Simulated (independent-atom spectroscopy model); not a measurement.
**X-ray reflectivity of La / GaP / InP**

Model calculation of the specular X-ray reflectivity by Parratt recursion with Névot-Croce roughness and Henke factors; no beam divergence or background; θ is the grazing angle of incidence, not 2θ. Photon energy 8047.8 eV; layers from the top.

```tsv
layer	density (g/cm³)	thickness (nm)	roughness of its top (nm)
La	5.43	1.63	0.54
GaP	3.83	3.59	0.33
InP	4.81	substrate	0.62
```

```
θ (°)  log₁₀ R
  0.1    -0.04
 0.15    -0.06
  0.2    -0.09
 0.25    -0.14
  0.3    -0.43
 0.35    -1.28
  0.4    -1.85
 0.45    -2.26
  0.5    -2.50
 0.55    -2.60
  0.6    -2.64
 0.65    -2.68
  0.7    -2.72
 0.75    -2.79
  0.8    -2.86
 0.85    -2.96
  0.9    -3.06
 0.95    -3.18
    1    -3.30
 1.05    -3.44
  1.1    -3.57
 1.15    -3.70
  1.2    -3.82
 1.25    -3.93
  1.3    -4.02
 1.35    -4.08
  1.4    -4.14
 1.45    -4.19
  1.5    -4.24
 1.55    -4.30
  1.6    -4.36
 1.65    -4.43
  1.7    -4.51
 1.75    -4.60
  1.8    -4.71
 1.85    -4.82
  1.9    -4.94
 1.95    -5.07
    2    -5.21
 2.05    -5.35
  2.1    -5.49
 2.15    -5.63
  2.2    -5.76
 2.25    -5.90
  2.3    -6.02
 2.35    -6.15
  2.4    -6.27
 2.45    -6.40
  2.5    -6.54
 2.55    -6.70
  2.6    -6.87
 2.65    -7.07
  2.7    -7.29
 2.75    -7.55
  2.8    -7.85
 2.85    -8.13
  2.9    -8.28
 2.95    -8.22
    3    -8.08
 3.05    -7.95
```

The reflectivity stays below one half from 0.3° on. Away from its ends the grid shows 1 minimum deeper than 0.02 in log₁₀ R, and log₁₀ R is -8.0 at 3.05°.
